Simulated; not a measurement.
A starting guess for HgTe:

```
CELL_PARAMETERS angstrom
      4.05170     0.00000     0.00000
     -2.02585     3.50887     0.00000
      0.00000     0.00000     3.95426
ATOMIC_POSITIONS crystal
  Hg 0.00000 0.00000 0.00000
  Te 0.66667 0.33333 0.50000
```

What pressure does the unnamed program at the PBE level (PAW) find here?

2.1 GPa.

Cell and atoms are relaxed under the start's symmetry. What changes?

The volume grows by 5.4 % and the energy changes by -11 meV/atom; space group P-6m2. Structure at the end of this first relaxation, on a coarse k-mesh:
```
CELL_PARAMETERS angstrom
      4.18983     0.00000     0.00000
     -2.09492     3.62850     0.00000
      0.00000     0.00000     3.89839
ATOMIC_POSITIONS crystal
  Hg 0.00000 0.00000 0.00000
  Te 0.66667 0.33333 0.50000
```

The cell is a constructed one: a structure type filled with these elements; neither database checked (COD, Materials Project) lists it. It is not the phase usual at ambient conditions (space group No. 216). The cell was relaxed with PBE under the symmetry of its start; whether a distortion lowers the energy is not shown. Spin–orbit coupling is left out wherever it is not named.

Potentials: the later of the program's two PAW sets.
